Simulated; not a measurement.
Relaxed-ion elastic tensor of MgGeN₂ in space group Pna2_1 (No. 33; Mg on 4a, Ge on 4a, N on 4a, N on 4a) in GPa (Voigt order), PBEsol in a plane-wave PAW code; density 4.40 g/cm³, 11.79 Å³ per atom.

```
 265   124  75.9   0.0   0.0   0.0
 124   260  98.7   0.0   0.0   0.0
75.9  98.7   271   0.0   0.0   0.0
 0.0   0.0   0.0  91.6   0.0   0.0
 0.0   0.0   0.0   0.0  70.3   0.0
 0.0   0.0   0.0   0.0   0.0  98.1
```

### Question
Is the crystal mechanically stable?

### Answer
Yes: the smallest eigenvalue of C is 70.3 GPa.

### Question
Work out the Voigt, Reuss and Hill averages.

### Answer
K_V = 155, K_R = 154, K_H = 155; G_V = 85.1, G_R = 82.7, G_H = 83.9 GPa.

### Question
Give Young's modulus, Poisson's ratio, Pugh's ratio and the universal anisotropy index.

### Answer
E = 9KG/(3K + G) = 213 GPa; ν = 0.27; K/G = 1.84 (near the Pugh limit of 1.75, no verdict); A_U = 5G_V/G_R + K_V/K_R − 6 = 0.15.

### Question
Estimate the sound speeds and the Debye temperature.

### Answer
v_l = √((K + 4G/3)/ρ) = 7780 m/s, v_t = √(G/ρ) = 4370 m/s, mean 4860 m/s; Θ = (h/k)(3n/4πV)^(1/3) v_m = 636 K.

### Question
Solve the Christoffel equation for the three sound speeds along x, y, z.

### Answer
Eigenvalues of C_ijkl n_j n_l equal ρv² (piezoelectric stiffening left out). In km/s, slowest first: x 4.00, 4.72, 7.76; y 4.56, 4.72, 7.69; z 4.00, 4.56, 7.84.

### Question
How much does each axis shrink under pressure?

### Answer
Linear compressibilities β_i = Σ_j S_ij (j = 1 to 3): x 2.2, y 1.9, z 2.4 per TPa.

The PBEsol relaxation kept the symmetry of its start.

Potentials: the later of the program's two PAW sets.
